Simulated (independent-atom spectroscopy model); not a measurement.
Simulated ion backscattering from a thin film (Rutherford cross sections with L'Ecuyer screening, mean atomic weights, no energy loss or resonances); ideal resolution, and atoms about as light as the ion give no peak. Conditions: 2 MeV ⁴He ions, scattering angle 170°.

Task: Which composition gives this spectrum?

```
energy (keV)  relative intensity
        1527                 2.2
        1765               100.0
        1810                87.5
```

In this model the signal per atom, relative to the largest, is 0.173 for the peak at 1527, 0.666 for the peak at 1765, 1.00 for the peak at 1810.

A. Tb₇CoI₁₂
B. Tb₂Co₂I
C. Tb₁₄Co₃I₁₃
D. Tb₁₄CoI₁₀

Result: A. Assignments: 1527 Co, 1765 I, 1810 Tb. Intensity over signal per atom gives Co 2.2/0.173 ≈ 13, I 100.0/0.666 ≈ 150, Tb 87.5/1.00 ≈ 88, in the ratio 1 : 12 : 7.
